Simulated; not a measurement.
TiW2C2O2:
```xyz
7
Lattice="2.9262 0.0000 0.0000 -1.4631 2.5342 0.0000 0.0000 0.0000 41.0000" Properties=species:S:1:pos:R:3 pbc="T T F"
O      1.4631     0.8447    16.7078
W      0.0000     1.6895    17.9083
C      1.4631     0.8447    19.2094
Ti     0.0000     0.0000    20.5000
C      0.0000     1.6895    21.7906
W      1.4631     0.8447    23.0917
O      0.0000     1.6895    24.2922
```
The layer is periodic in x and y and isolated along z.

Relaxed with r²SCAN+D4.

Task: Tabulate the total density of states from plane-wave PAW r²SCAN+D4.

Result: States/eV per cell of 7 atoms, means over 0.25 eV bins, energy of the bin centre from the Fermi level.

| E (eV) | total |
|---|---|
| -7.85 | 1.48 |
| -7.60 | 2.65 |
| -7.35 | 3.02 |
| -7.10 | 5.01 |
| -6.85 | 3.61 |
| -6.60 | 4.26 |
| -6.35 | 4.70 |
| -6.10 | 4.25 |
| -5.85 | 8.44 |
| -5.60 | 4.38 |
| -5.35 | 4.17 |
| -5.10 | 7.29 |
| -4.85 | 5.37 |
| -4.60 | 2.87 |
| -4.35 | 3.96 |
| -4.10 | 6.19 |
| -3.85 | 4.01 |
| -3.60 | 4.78 |
| -3.35 | 3.84 |
| -3.10 | 2.76 |
| -2.85 | 2.36 |
| -2.60 | 2.62 |
| -2.35 | 1.80 |
| -2.10 | 1.44 |
| -1.85 | 1.95 |
| -1.60 | 3.09 |
| -1.35 | 3.71 |
| -1.10 | 3.34 |
| -0.85 | 2.05 |
| -0.60 | 0.77 |
| -0.35 | 0.42 |
| -0.10 | 0.07 |
| 0.15 | 0.53 |
| 0.40 | 0.55 |
| 0.65 | 4.55 |
| 0.90 | 3.38 |
| 1.15 | 2.38 |
| 1.40 | 1.98 |
| 1.65 | 2.28 |
| 1.90 | 2.79 |
| 2.15 | 3.82 |
| 2.40 | 4.14 |
| 2.65 | 5.20 |
| 2.90 | 5.31 |
| 3.15 | 4.41 |
| 3.40 | 5.34 |
| 3.65 | 6.13 |
| 3.90 | 5.04 |
| 4.15 | 5.47 |
| 4.40 | 4.33 |
| 4.65 | 4.58 |

Space group P-3m1 (ordered double-metal MXene-type). The layer was typed in or built on a layer type; whether it exists free-standing was not checked. Symmetry was held in the r²SCAN+D4 relaxation; its stability against distortions is not shown here. No spin polarisation was allowed. No Hubbard U is applied. Without spin polarisation and U, an open-shell compound can come out a false metal. Scalar-relativistic: spin–orbit coupling is off unless named, which matters more the heavier the elements.

Potentials: the later of the program's two PAW sets.
